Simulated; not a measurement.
Total density of states per atom from DFT-r²SCAN+D4 with PAW potentials, in 0.25 eV bins, energy from the Fermi level:

(E (eV), states/eV/atom): (-7.90, 0.25); (-7.65, 0.25); (-7.40, 0.25); (-7.15, 0.25); (-6.90, 0.25); (-6.65, 0.25); (-6.40, 0.26); (-6.15, 0.26); (-5.90, 0.26); (-5.65, 0.26); (-5.40, 0.26); (-5.15, 0.26); (-4.90, 0.26); (-4.65, 0.27); (-4.40, 0.27); (-4.15, 0.27); (-3.90, 0.28); (-3.65, 0.29); (-3.40, 0.31); (-3.15, 0.37); (-2.90, 0.35); (-2.65, 0.23); (-2.40, 0.29); (-2.15, 0.40); (-1.90, 0.36); (-1.65, 0.34); (-1.40, 0.43); (-1.15, 0.51); (-0.90, 0.51); (-0.65, 0.54); (-0.40, 0.64); (-0.15, 0.58); (0.10, 0.54); (0.35, 0.52); (0.60, 0.51); (0.85, 0.49); (1.10, 0.48); (1.35, 0.52); (1.60, 0.45); (1.85, 0.37); (2.10, 0.51); (2.35, 0.51); (2.60, 0.55); (2.85, 0.54); (3.10, 0.70); (3.35, 0.81); (3.60, 0.79); (3.85, 0.77); (4.10, 0.86)

### Question
Which compound is it?
A) Te, flat triangular-type layer
B) Ti, flat triangular-type layer
C) Al, flat triangular-type layer
D) P, flat triangular-type layer

### Answer
C, Al, flat triangular-type layer

Space group P6/mmm (flat triangular-type). The layer was typed in or built on a layer type; whether it exists free-standing was not checked. It is flat by the symmetry kept. The r²SCAN+D4 relaxation kept the symmetry of its start; its stability against distortions is not shown here. The pairwise dispersion correction was not fitted to metals.

Potentials: the later of the program's two PAW sets.
